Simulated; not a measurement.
Given:

LiHS:
```
CELL_PARAMETERS angstrom
      0.00000     2.70000    -2.65554
      0.00000     2.70000     2.65554
      5.97654     0.00000     0.00000
ATOMIC_POSITIONS crystal
  Li 0.49457 0.50543 0.50000
  Li 0.49457 0.50543 0.00000
  S  0.52582 0.00354 0.75000
  S  0.99646 0.47418 0.25000
  H  0.00845 0.11387 0.25000
  H  0.88613 0.99155 0.75000
```

This is the LDA-relaxed structure. Tensor components refer to the Cartesian frame of this cell.

Task: All from DFT-LDA with PAW potentials, unless another level is named. Estimate the Born charges (a third of the trace).

Result: Li +0.93, S -1.11, H +0.18 e.

Task: Give the electronic dielectric constant ε∞ (DFPT).

Result: 3.38 (xx), 3.51 (yy), 3.49 (zz).

Task: Predict the static dielectric constant ε0 (ions relaxed, cell fixed).

Result: 7.19 (xx), 5.19 (yy), 5.24 (zz).

Task: Give the largest static χ(2) component.

Result: 2.1 pm/V.

Space group Ama2. The workflow started from an entry of the Crystallography Open Database (COD), which files this formula under 3 space groups. Whether it is the stable phase at ambient conditions was not checked. Symmetry was held in the LDA relaxation. At this level the phase is dynamically unstable (imaginary phonons).

Potentials: the later of the program's two PAW sets.
